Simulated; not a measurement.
# Structures of Li2Pt: which is lowest?

Plane-wave DFT with scalar-relativistic PAW potentials, cutoff 420 eV, Γ-centred meshes chosen by cell and gap, Gaussian smearing with energies taken to zero width. Every cell was relaxed (cell and atoms) in a run of its own, within the symmetry of its start. Functional: PBEsol.

Relaxed structures (starts from databases or built by putting these elements on another compound's sites):
A. P6/mmm, 3 atoms in the computed cell, a = 4.168 Å, c = 2.633 Å; sites (symmetry × multiplicity) Li -6m2 × 2, Pt 6/mmm × 1; start: database
B. I4/mcm, 6 atoms in the computed cell, a = 6.068 Å, c = 5.267 Å; sites (symmetry × multiplicity) Li m.2m × 8, Pt 422 × 4; start: built

Question: Rank them by energy. Could pressure change the order?

Answer:
| structure | group | E − E(lowest) (meV/atom) | V (Å³/atom) | gap on mesh (eV) |
| --- | --- | --- | --- | --- |
| A | P6/mmm | 0.0 | 13.20 | 0.00 |
| B | I4/mcm | 94 | 16.16 | 0.00 |

A is lowest, 94 meV/atom under B. The lowest is also the densest of these, so pressure wouldn't bring one of the others in at first order. Other structures may lie lower than all of these, and vibrations aren't counted.

Spin-orbit coupling is left out, which matters for the bands of heavy elements.

Time and hardware: of two timed runs behind this (PBEsol cell relaxation; inputs of 3 to 6 atoms), the shorter took 38 s of wall time and the longer 40 s, on one thread of Arm Neoverse V1 or Intel Xeon Platinum 8259CL (Skylake/Cascade Lake). The hosts were shared with other jobs. The program was a development build.
